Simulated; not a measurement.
ZnSnP2:
Space group I-42d (No. 122); a = b = 5.6505 Å, c = 11.3258 Å, α = β = γ = 90.00°

| atom | site | symmetry | x | y | z |
|---|---|---|---|---|---|
| Zn | 4a | -4.. | 0.0000 | 0.0000 | 0.0000 |
| Sn | 4b | -4.. | 0.0000 | 0.0000 | 0.5000 |
| P | 8d | .2. | 0.2500 | 0.2717 | 0.3750 |
(The calculation used a cell of 8 atoms; values per cell refer to that cell.)

Relaxed at zero pressure with r²SCAN (plane waves, PAW).

Q: The volume is raised by 9 % and shape and atoms relax at that volume. What pressure results, and how do the axes share the change?

A: -5.2 GPa; a 3.0 %, b 3.0 %, c 2.8 %; the energy rises by 36 meV/atom.

Q: The gap sampled on the k-mesh is 1.25 eV before. And after?

A: 0.80 eV.

Q: Give the new structure.

A: 
Space group I-42d (No. 122); a = b = 5.819 Å, c = 11.639 Å, α = β = γ = 90.00°

```tsv
atom	site	symmetry	x	y	z
Zn	4a	-4..	0.0000	0.0000	0.0000
Sn	4b	-4..	0.0000	0.0000	0.5000
P	8d	.2.	0.2500	0.2681	0.3750
```

The phase is kept; no other phase was compared at this pressure.

Symmetry was held in the r²SCAN relaxation. Scalar-relativistic: spin–orbit coupling is off unless named, which matters more the heavier the elements.

Potentials: the later of the program's two PAW sets.
